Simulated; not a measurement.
Crystals of one structure type (rock salt) and one family of elements, relaxed and computed with DFT-PBEsol with PAW potentials.

```json
[
 {"crystal": "BP", "V (Å³/atom)": "9.86", "B₀ by P(V) fit (GPa)": "174"},
 {"crystal": "GaP", "V (Å³/atom)": "16.46", "B₀ by P(V) fit (GPa)": "99.8"},
 {"crystal": "AlAs", "V (Å³/atom)": "18.05", "B₀ by P(V) fit (GPa)": "?"},
 {"crystal": "GaAs", "V (Å³/atom)": "18.65", "B₀ by P(V) fit (GPa)": "81.5"},
 {"crystal": "GaSb", "V (Å³/atom)": "23.10", "B₀ by P(V) fit (GPa)": "64.6"}
]
```

Problem. Fit a straight line to ln B₀ against ln V and predict the withheld value.

Solution. Least squares on the 4 shown rows: ln B₀ = -1.17 × ln V + (7.846), with a scatter of 2 %. For AlAs this gives 86.6. The run itself gave 89.8, somewhat above the line. GaP, one of the fitted rows, lies about as far above it, so with so few rows this miss doesn't mark AlAs as a special case.

Typed or built starts, not in the databases checked: BP, rock salt; GaP, rock salt; GaAs, rock salt; GaSb, rock salt. Not the usual ambient phase: BP, rock salt; GaP, rock salt; AlAs, rock salt; GaAs, rock salt; GaSb, rock salt. All cells were relaxed under the symmetry of their starts (and spin orders); stability against distortions was not tested throughout. Scalar-relativistic: spin–orbit coupling is off unless named, which matters more the heavier the elements.

Potentials: the earlier of the program's two PAW sets. The files were generated under PBE; for other functionals the program regenerates the frozen cores, and for LDA and PBEsol the local potential too.
